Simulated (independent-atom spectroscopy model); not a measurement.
Simulated ion backscattering from a thin film (Rutherford cross sections with L'Ecuyer screening, mean atomic weights, no energy loss or resonances); ideal resolution, and atoms about as light as the ion give no peak. Conditions: 2 MeV ⁴He ions, scattering angle 160°.

Task: Which composition gives this spectrum?

```csv
energy (keV),relative intensity
742,1.4
1229,2.0
1288,6.7
1343,2.8
1851,100.0
```

In this model the signal per atom, relative to the largest, is 0.00901 for the peak at 742, 0.0395 for the peak at 1229, 0.0448 for the peak at 1288, 0.0562 for the peak at 1343, 1.00 for the peak at 1851.

A. K₂Hg₂SCl₄O₃
B. KHg₂SCl₃O₃
C. K₂Hg₂S₂Cl₃O₅
D. K₂Hg₂SCl₂O₃

Result: B. Assignments: 742 O, 1229 S, 1288 Cl, 1343 K, 1851 Hg. Intensity over signal per atom gives O 1.4/0.00901 ≈ 150, S 2.0/0.0395 ≈ 50, Cl 6.7/0.0448 ≈ 150, K 2.8/0.0562 ≈ 50, Hg 100.0/1.00 ≈ 100, in the ratio 3 : 1 : 3 : 1 : 2.
